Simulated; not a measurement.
ZrCl4:
```cif
data_Cl8Zr2
_chemical_formula_sum 'Zr2 Cl8'
_space_group_name_H-M_alt 'P2/c'
_space_group_IT_number 13
_space_group_name_Hall '-P 2yc'
_cell_length_a 6.14406
_cell_length_b 7.14622
_cell_length_c 6.07485
_cell_angle_alpha 90.000
_cell_angle_beta 109.183
_cell_angle_gamma 90.000
loop_
_space_group_symop_operation_xyz
  'x, y, z'
  '-x, -y, -z'
  '-x, y, -z+1/2'
  'x, -y, z+1/2'
loop_
_atom_site_label
_atom_site_type_symbol
_atom_site_symmetry_multiplicity
_atom_site_Wyckoff_symbol
_atom_site_fract_x
_atom_site_fract_y
_atom_site_fract_z
_atom_site_occupancy
Zr1 Zr 2 e 0.00000 0.16890 0.25000 1
Cl1 Cl 4 g 0.73711 0.37299 0.00951 1
Cl2 Cl 4 g 0.23458 0.11062 0.99596 1
```

Relaxed with LDA.

Task: Decompose the optical modes at the zone centre into irreducible representations, and say which are infrared and Raman allowed.

Result: Point group 2/m: Γ_opt = 7Ag + 6Au + 8Bg + 6Bu. Infrared: Au, Bu. Raman: Ag, Bg.

Task: Assign frequencies (DFPT, LDA (plane waves, PAW); without the LO–TO term).

Result: Bg 44, Bu 49, Bg 78, Ag 79, Au 83, Bu 89, Bg 90, Ag 92, Bg 105, Bu 115, Au 119, Ag 128, Ag 134, Bg 140, Au 149, Bu 197, Bg 211, Ag 228, Au 229, Ag 287, Bu 292, Au 295, Bg 311, Au 383, Bg 395, Bu 398, Ag 404 cm⁻¹.

Subscripts of B labels follow the axes of the standard setting.

The first step of the workflow began from a Materials Project structure, measured or hypothetical; the Crystallography Open Database files this formula in space group No. 13, but the cells were not matched. Its standing as an ambient phase is unchecked. Symmetry was held in the LDA relaxation; phonons on a q-mesh show no instability. No spin polarisation was allowed. A crystal of weakly bound chains computed without a dispersion correction: the cell and the soft elastic constants depend strongly on that.

Potentials: the later of the program's two PAW sets.
